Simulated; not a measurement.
A run. Input:

Input:
```yaml
crystal:
  lattice:
    - [-2.795, 2.795, 2.795]
    - [2.795, -2.795, 2.795]
    - [2.795, 2.795, -2.795]
  atoms:
    - { symbol: Rb, position: [0.0, 0.0, 0.0] }
kpoints:
  mp_grid: { grid: [8, 8, 8] }
basis: { xc_grid: 2 }
hamiltonian:
  xc: lda
  pseudopotentials: { kind: paw }
scf:
  occupations: { method: gaussian, width: 0.1 }
relax:
  f_tol: 0.02
  max_steps: 150
  cell: {}
output: { eigenvalues: true }
```

Output (shortened):

```
Pseudopotential: Rb, paw, valence charge 9
Functional definition: SPW92
Crystal: 1 atoms, lattice volume = 87.338 Å³
Basis set: ecut = 420 eV, 1721 PW (Γ), exchange–correlation on 72×72×72 points (8 copies of the dense FFT grid, shifted against one another)
Bands: 9, of which v1, the nominal top of the filled ones, is band 5 counted from 1 (4 counted from 0)
Symmetry: 48 space group operations
Space group: Im-3m (ITA 229), of the structure as read, at distance tolerance 4.4e-5 Å
k-points: 29 of 512
SCF iter   1: F=—  HF=-3170.741683 eV  |F-HF|=—  |Δ(HF+E_count)|=         —  Δρ=2.67e-3  dr2=2.50e-3  ethr=1.77e-3  ⟨swp⟩=7.0  Hψ=2146  notcnv=0
preconditioner: auto → Kerker (q_TF=auto, 1.868 Å⁻¹)
SCF iter   2: F=—  HF=-3170.741853 eV  |F-HF|=—  |Δ(HF+E_count)|=   1.71e-4  Δρ=1.39e-3  dr2=7.28e-4  ethr=2.78e-5  ⟨swp⟩=2.0  Hψ=571  notcnv=0
SCF iter   3: F=—  HF=-3170.741907 eV  |F-HF|=—  |Δ(HF+E_count)|=   5.39e-5  Δρ=1.59e-4  dr2=3.05e-5  ethr=8.09e-6  ⟨swp⟩=2.1  Hψ=385  notcnv=0
SCF iter   4: F=—  HF=-3170.741929 eV  |F-HF|=—  |Δ(HF+E_count)|=   2.12e-5  Δρ=8.38e-5  dr2=6.44e-6  ethr=3.38e-7  ⟨swp⟩=2.0  Hψ=381  notcnv=0
SCF iter   5: F=—  HF=-3170.741930 eV  |F-HF|=—  |Δ(HF+E_count)|=   1.43e-6  Δρ=3.14e-5  dr2=1.57e-6  ethr=7.16e-8  ⟨swp⟩=1.9  Hψ=343  notcnv=0
SCF iter   6: F=-3170.741930 eV  HF=-3170.741930 eV  |F-HF|=3.50e-8  |Δ(HF+E_count)|=   2.03e-7  Δρ=5.41e-6  dr2=6.83e-8  ethr=1.11e-9  ⟨swp⟩=5.2  Hψ=1573  notcnv=0
SCF 1 converged in 6 iterations: F = -3170.741930 eV  dr2 = 6.83e-8
relax step   1: F+E_penalty+E_count = -3170.74193011 eV  Δ(F+E_penalty+E_count) = +0.000e0 eV  max|allowed force component| = 0.000e0 eV/Å  Δτ_max = 0.0000 Å  P = -0.327 GPa  Ω = 87.338 Å³  (6 SCF iters, dr2 threshold 1.00e-7 eV, accepted)
Crystal: 1 atoms, lattice volume = 86.433 Å³
iter 1 solved again at ethr=9.08e-8 eV; its pass at ethr=3.10e-3 eV (dr2=8.17e-6 eV) is discarded
SCF iter   1: F=—  HF=-3170.743714 eV  |F-HF|=—  |Δ(HF+E_count)|=         —  Δρ=4.07e-5  dr2=1.79e-6  ethr=9.08e-8  ⟨swp⟩=3.1  Hψ=2489  notcnv=0
preconditioner: auto → Kerker (q_TF=auto, 1.871 Å⁻¹)
SCF iter   2: F=—  HF=-3170.743714 eV  |F-HF|=—  |Δ(HF+E_count)|=   2.03e-7  Δρ=2.56e-5  dr2=9.15e-7  ethr=1.99e-8  ⟨swp⟩=1.0  Hψ=261  notcnv=0
SCF iter   3: F=-3170.743713 eV  HF=-3170.743713 eV  |F-HF|=1.85e-8  |Δ(HF+E_count)|=   3.57e-7  Δρ=5.10e-6  dr2=2.56e-8  ethr=1.11e-9  ⟨swp⟩=4.7  Hψ=1452  notcnv=0
SCF 2 converged in 3 iterations: F = -3170.743713 eV  dr2 = 2.56e-8
relax step   2: F+E_penalty+E_count = -3170.74371336 eV  Δ(F+E_penalty+E_count) = -1.783e-3 eV  max|allowed force component| = 0.000e0 eV/Å  Δτ_max = 0.0000 Å  P = -0.303 GPa  Ω = 86.433 Å³  energy of the carried Pulay correction = +4.709e-6 eV  (3 SCF iters, …
Crystal: 1 atoms, lattice volume = 76.461 Å³
Basis set: ecut = 420 eV, 1481 PW (Γ), exchange–correlation on 72×72×72 points (8 copies of the dense FFT grid, shifted against one another)
iter 1 solved again at ethr=5.22e-6 eV; its pass at ethr=3.10e-3 eV (dr2=4.69e-4 eV) is discarded
SCF iter   1: F=—  HF=-3170.752287 eV  |F-HF|=—  |Δ(HF+E_count)|=         —  Δρ=5.58e-4  dr2=4.08e-4  ethr=5.22e-6  ⟨swp⟩=3.2  Hψ=2800  notcnv=0
preconditioner: auto → Kerker (q_TF=auto, 1.910 Å⁻¹)
SCF iter   2: F=—  HF=-3170.752206 eV  |F-HF|=—  |Δ(HF+E_count)|=   8.10e-5  Δρ=3.71e-4  dr2=2.07e-4  ethr=4.54e-6  ⟨swp⟩=1.0  Hψ=261  notcnv=0
SCF iter   3: F=—  HF=-3170.752124 eV  |F-HF|=—  |Δ(HF+E_count)|=   8.25e-5  Δρ=7.73e-5  dr2=9.16e-6  ethr=2.30e-6  ⟨swp⟩=2.0  Hψ=355  notcnv=0
SCF iter   4: F=—  HF=-3170.752120 eV  |F-HF|=—  |Δ(HF+E_count)|=   3.23e-6  Δρ=1.28e-5  dr2=1.42e-7  ethr=1.02e-7  ⟨swp⟩=1.9  Hψ=339  notcnv=0
SCF iter   5: F=-3170.752121 eV  HF=-3170.752121 eV  |F-HF|=2.24e-8  |Δ(HF+E_count)|=   1.86e-7  Δρ=3.69e-6  dr2=1.56e-8  ethr=1.11e-9  ⟨swp⟩=6.4  Hψ=1538  notcnv=0
SCF 3 converged in 5 iterations: F = -3170.752121 eV  dr2 = 1.56e-8
relax step   3: F+E_penalty+E_count = -3170.75212053 eV  Δ(F+E_penalty+E_count) = -8.407e-3 eV  max|allowed force component| = 0.000e0 eV/Å  Δτ_max = 0.0000 Å  P = +0.072 GPa  Ω = 76.461 Å³  energy of the carried Pulay correction = +6.003e-5 eV  (5 SCF iters, …
Crystal: 1 atoms, lattice volume = 78.185 Å³
Basis set: ecut = 420 eV, 1505 PW (Γ), exchange–correlation on 72×72×72 points (8 copies of the dense FFT grid, shifted against one another)
iter 1 solved again at ethr=1.74e-7 eV; its pass at ethr=3.10e-3 eV (dr2=1.57e-5 eV) is discarded
SCF iter   1: F=—  HF=-3170.752438 eV  |F-HF|=—  |Δ(HF+E_count)|=         —  Δρ=1.11e-4  dr2=1.75e-5  ethr=1.74e-7  ⟨swp⟩=3.0  Hψ=2507  notcnv=0
preconditioner: auto → Kerker (q_TF=auto, 1.903 Å⁻¹)
SCF iter   2: F=—  HF=-3170.752436 eV  |F-HF|=—  |Δ(HF+E_count)|=   1.97e-6  Δρ=7.44e-5  dr2=8.87e-6  ethr=1.74e-7  ⟨swp⟩=1.0  Hψ=261  notcnv=0
SCF iter   3: F=—  HF=-3170.752433 eV  |F-HF|=—  |Δ(HF+E_count)|=   2.92e-6  Δρ=1.59e-5  dr2=4.10e-7  ethr=9.86e-8  ⟨swp⟩=2.0  Hψ=355  notcnv=0
SCF iter   4: F=-3170.752433 eV  HF=-3170.752433 eV  |F-HF|=8.78e-9  |Δ(HF+E_count)|=   4.04e-8  Δρ=2.70e-6  dr2=6.56e-9  ethr=1.42e-10  ⟨swp⟩=4.8  Hψ=1434  notcnv=0
SCF 4 converged in 4 iterations: F = -3170.752433 eV  dr2 = 6.56e-9
relax step   4: F+E_penalty+E_count = -3170.75243302 eV  Δ(F+E_penalty+E_count) = -3.125e-4 eV  max|allowed force component| = 0.000e0 eV/Å  Δτ_max = 0.0000 Å  P = -0.010 GPa  Ω = 78.185 Å³  energy of the carried Pulay correction = +4.999e-5 eV  (4 SCF iters, …
Crystal: 1 atoms, lattice volume = 78.185 Å³
Basis set: ecut = 420 eV, 1505 PW (Γ), exchange–correlation on 64×64×64 points (8 copies of the dense FFT grid, shifted against one another)
iter 1 solved again at ethr=2.35e-7 eV; its pass at ethr=3.10e-3 eV (dr2=2.12e-5 eV) is discarded
SCF iter   1: F=—  HF=-3170.752393 eV  |F-HF|=—  |Δ(HF+E_count)|=         —  Δρ=2.95e-5  dr2=9.52e-8  ethr=2.35e-7  ⟨swp⟩=3.6  Hψ=3012  notcnv=0
preconditioner: auto → Kerker (q_TF=auto, 1.903 Å⁻¹)
SCF iter   2: F=—  HF=-3170.752396 eV  |F-HF|=—  |Δ(HF+E_count)|=   3.26e-6  Δρ=1.52e-5  dr2=2.62e-8  ethr=1.06e-9  ⟨swp⟩=2.3  Hψ=371  notcnv=0
SCF iter   3: F=—  HF=-3170.752396 eV  |F-HF|=—  |Δ(HF+E_count)|=   8.29e-9  Δρ=7.56e-7  dr2=5.20e-10  ethr=2.91e-10  ⟨swp⟩=2.1  Hψ=365  notcnv=0
SCF iter   4: F=—  HF=-3170.752396 eV  |F-HF|=—  |Δ(HF+E_count)|=  3.97e-10  Δρ=2.54e-7  dr2=5.84e-11  ethr=5.78e-12  ⟨swp⟩=2.6  Hψ=394  notcnv=0
SCF iter   5: F=—  HF=-3170.752396 eV  |F-HF|=—  |Δ(HF+E_count)|=  1.18e-11  Δρ=8.77e-8  dr2=1.36e-11  ethr=1.00e-12  ⟨swp⟩=6.7  Hψ=1275  notcnv=0
SCF iter   6: F=-3170.752396 eV  HF=-3170.752396 eV  |F-HF|=4.55e-13  |Δ(HF+E_count)|=  5.91e-12  Δρ=2.16e-8  dr2=2.81e-13  ethr=1.00e-12  ⟨swp⟩=5.3  Hψ=884  notcnv=0
SCF 5 converged in 6 iterations: F = -3170.752396 eV  dr2 = 2.81e-13
relax step   5: F+E_penalty+E_count = -3170.75239586 eV  Δ(F+E_penalty+E_count) = +3.716e-5 eV  max|allowed force component| = 0.000e0 eV/Å  Δτ_max = 0.0000 Å  P = -0.011 GPa  Ω = 78.185 Å³  stress off target by 1.07e-2 GPa  SCF on the basis re-selected at …
basis re-selected at this cell: Δ(F+E_penalty+E_count) = +3.716e-5 eV, ΔP =  0.000 GPa vs the last step
SCF converged after 6 iterations
Free energy (F): -3170.752396 eV
Harris-Foulkes:  -3170.752396 eV  (|F-HF|=4.55e-13)
Internal energy: -3170.744558 eV  (E = F + TS)
E sigma→0 (E₀):  -3170.748477 eV
Entropy (-TS):   -0.007837 eV (-7.837 meV/atom)
Fermi energy:    2.414234 eV
--- Per-component energies (eV) ---
  E_band       = -114.098280
  E_kinetic    = 191.179696
  E_local      = -681.175940  (includes V_loc(G=0)·N_el)
  E_nonlocal   = 178.049280
  E_hartree    = 186.102981
  E_xc         = -127.565307
  E_vxc        = -134.424686  (∫ρ·V_xc dr)
  E_paw        = -2523.664528  (= ΣΔE_a)
  E_vpaw       = -39.932586  (= ΣTr[D̂ρ^β])
  E_aug_tail   = -0.000002  (compensation charges beyond the density's cutoff)
  E_ewald      = -393.941998
  E_core_change = 0.271259  (= ΣΔE_core)
  E_smearing   = -0.007837  (= −TS)
  E_closure    = 0.000000  (closes the sum)
  Σ components = -3170.752396   (vs F -3170.752396, Δ=0.00e0)
  [band-id]    e_kinetic+e_local+e_nonlocal+2·e_hartree+e_vxc+e_vpaw+e_augmentation_tail = -114.098275   (vs E_band -114.098280, Δ=4.69e-6)
--- Forces (eV/Å), atoms counted from 1 ---
  atom   1  Rb     0.00000000     0.00000000     0.00000000
  max |Σ_I F_I| component: 0.0 eV/Å
--- Stress (GPa, compression-positive) ---
       -0.010654       0.000000       0.000000
        0.000000      -0.010654       0.000000
        0.000000       0.000000      -0.010654
  P = ⅓ Tr σ = -0.0107 GPa (-0.107 kbar)
--- Band table (eV; the first three rows and the last of 29) ---
  k-point 0: bands = ["-26.4031", "-10.4164", "-10.4164", "-10.4164", "0.1956", "6.1122", "6.1122", "6.1122", "7.2045"]
  k-point 1: bands = ["-26.4019", "-10.4415", "-10.4244", "-10.4165", "0.4086", "5.8056", "5.8602", "6.3163", "6.9205"]
  k-point 2: bands = ["-26.3987", "-10.5007", "-10.4435", "-10.4167", "1.0076", "4.9141", "5.4055", "6.9137", "6.9994"]
  k-point 28: bands = ["-26.3874", "-10.5326", "-10.5326", "-10.5326", "3.5544", "3.5544", "6.0485", "6.0485", "6.0485"]
--- Relaxed structure (4 steps of the walk, 4 accepted, 1 SCFs on fresh bases) ---
  F+E_penalty+E_count = -3170.75239586 eV   max|allowed force component| = 0.000e0 eV/Å   (the final SCF, on the basis selected at the relaxed cell)
  cell:  # Å, volume = 78.1850 Å³
    - [-2.69373246141966, 2.69373246141966, 2.69373246141966]
    - [2.69373246141966, -2.69373246141966, 2.69373246141966]
    - [2.69373246141966, 2.69373246141966, -2.69373246141966]
  atoms:
    - { symbol: Rb, position: [0.0, 0.0, 0.0] }
```

Cost: roughly 8 core-seconds on shared cores.

The LDA relaxation kept the symmetry of its start. Scalar-relativistic: spin–orbit coupling is off unless named, which matters more the heavier the elements.

Potentials: the later of the program's two PAW sets.

The program is a plane-wave DFT code.
